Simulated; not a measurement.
## From formation energies to a reaction energy: Ge3Os

These are results of DFT PBE, scalar-relativistic, plane waves, PAW, not measurements. All cells share a 420 eV cutoff and Γ-centred k meshes spaced at most about 0.3 Å⁻¹ (about 0.25 or finer for metals, 2π included). No spin polarisation.

Formation energies are uncorrected and refer to the elements' standard structures at the same level.

These are static total energies at zero pressure. Spin–orbit coupling, which can matter for Os, is left out.

A trial structure of Ge3Os (reached from: Nb3Sn type (Pm-3n); relaxed: space group Pm-3n (No. 223), a = 5.077 Å) has a formation energy of 0.429 eV/atom. It holds Ge–Ge chains (shortest 2.54 Å). At its composition the lowest mixture among the elements and 3 reference phases computed alike (others may be missing) consists of these:

```json
{"phase": "Ge (solid)", "source": "element", "ΔE_f (eV/atom)": "-0.003"}
{"phase": "Ge2Os (C2/m)", "source": "Materials Project", "ΔE_f (eV/atom)": "-0.072"}
```

The lowest database cell of Ge (-0.003) lies slightly below the reference, hence the non-zero entry.

Question: Write the balanced decomposition and find its energy per atom, per formula unit and per mole of formula units.

Answer: Balancing Ge and Os gives Ge3Os → Ge + Ge2Os. The left side holds 4 atoms, and the products take 1/4 (Ge) and 3/4 (Ge2Os) of them. The mixture therefore lies at 1/4 × (-0.003) + 3/4 × (-0.072) = -0.055 eV/atom. The reaction energy is -0.055 − (0.429) = -0.484 eV/atom. Times 4 atoms that is -1.936 eV per Ge3Os, and times 96.485 it is -187 kJ per mole of Ge3Os. Decomposition is downhill, so the trial structure is unstable against this mixture.
